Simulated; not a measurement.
Question: C in space group P6_3/mmc (No. 194; C on 4f, C on 4f, C on 4e) is relaxed with PBEsol (plane waves, PAW). What lattice parameters of the conventional cell result?

Answer: a = 2.508 Å, c = 12.368 Å.

Question: Give the free coordinates with the occupied sites.

Answer: In one choice of origin and axes:

```
atom  site  symmetry       x       y       z
----  ----  --------  ------  ------  ------
C       4f       3m.  0.6667  0.3333  0.1451
C       4f       3m.  0.6667  0.3333  0.0208
C       4e       3m.  0.0000  0.0000  0.1869
```

Question: Is it a metal or does it have a gap at this level?

Answer: A gap of 4.33 eV, indirect.

The first step of the workflow began from a Materials Project structure, measured or hypothetical. Its sites differ from those of the usual phase in this space group: another stacking or structure type. The PBEsol relaxation kept the symmetry of its start; whether a distortion lowers the energy is not shown.

Potentials: the earlier of the program's two PAW sets. The files were generated under PBE; for other functionals the program regenerates the frozen cores, and for LDA and PBEsol the local potential too.
